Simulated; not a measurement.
Given:

GaMo₃N:
```
CELL_PARAMETERS angstrom
      4.10294     0.00000     0.00000
      0.00000     4.10294     0.00000
      0.00000     0.00000     4.10294
ATOMIC_POSITIONS crystal
  Ga 0.00000 0.00000 0.00000
  Mo 0.00000 0.50000 0.50000
  Mo 0.50000 0.00000 0.50000
  Mo 0.50000 0.50000 0.00000
  N  0.50000 0.50000 0.50000
```

This is the PBE-relaxed structure.

### Question
All from the unnamed program at the PBE level (PAW), unless another level is named. Estimate the electronic character.

### Answer
metallic (no gap).

### Question
And the formation energy from the elements (no fitted shifts)?

### Answer
-0.16 eV/atom.

### Question
And the density of states at the Fermi level?

### Answer
0.63 states/eV per atom (mean over ±0.08 eV).

### Question
What about the gap with spin–orbit coupling?

### Answer
none (metallic).

Space group Pm-3m (anti-perovskite). The start of the workflow was typed in or built on a structure type; neither database checked (COD, Materials Project) lists it. Whether it is the stable phase at ambient conditions was not checked. Symmetry was held in the PBE relaxation; its stability against distortions is not shown here. The workflow began spin-polarised and lost its moments. The volume moved by 15 % from the start of the relaxation. The references are the lowest solids computed at this level, not always the standard phases (solids in place of the gases). Spin–orbit coupling is left out wherever it is not named.

Potentials: the earlier of the program's two PAW sets.
